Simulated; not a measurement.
InPd, first-principles data

InPd:
```xyz
2
Lattice="3.2669 0.0000 0.0000 0.0000 3.2669 0.0000 0.0000 0.0000 3.2669" Properties=species:S:1:pos:R:3 pbc="T T T"
In     0.0000     0.0000     0.0000
Pd     1.6335     1.6335     1.6335
```

Space group Pm-3m (No. 221), CsCl type; conventional cell a = 3.267 Å, b = 3.267 Å, c = 3.267 Å, α = 90.00°, β = 90.00°, γ = 90.00°.

Method: plane-wave PAW r²SCAN. The cell and atoms are relaxed at this level. Other levels are named where they apply.

**Cell and energy**

```yaml
volume_per_atom: 17.43 Å³
density: 10.54 g/cm³
Formation energy from the elements (no fitted shifts): -0.57 eV/atom
```

**Electronic structure**

```yaml
electronic_character: metallic (no gap)
Density of states at the Fermi level: 0.31 states/eV per atom (mean over ±0.08 eV)
Gap with spin–orbit coupling: none (metallic)
```

**Mechanics**

```yaml
Bulk modulus (Birch–Murnaghan fit): 132 GPa
Pressure derivative B′: 5.6
Elastic constants (relaxed ions, GPa): C11 = 156, C12 = 121, C44 = 55.6
mechanical_stability: stable (all eigenvalues of C positive)
hill_bulk_and_shear_moduli: 132 and 34.9 GPa
Young's modulus: 96.3 GPa
Poisson's ratio: 0.38
debye_temperature_from_the_elastic_constants: 236 K
```

**Phonons**

```yaml
highest_zone_centre_frequency: 4.18 THz
zone_centre_stability: no imaginary mode at Γ
```

**Charges**

```yaml
bader_charges: In +0.62, Pd -0.62 e
```

Symmetry was held in the r²SCAN relaxation. The run is not spin-polarised. As this level gives no gap, shear constants depend on the k-mesh and smearing (Fermi–Dirac, 0.1 eV here). As this level gives no gap, phonon frequencies hold no LO–TO term and depend on the k-mesh and smearing (Fermi–Dirac, 0.1 eV here). The references are the lowest solids computed at this level, not always the standard phases. Scalar-relativistic: spin–orbit coupling is off unless named, which matters more the heavier the elements.

Potentials: the later of the program's two PAW sets.
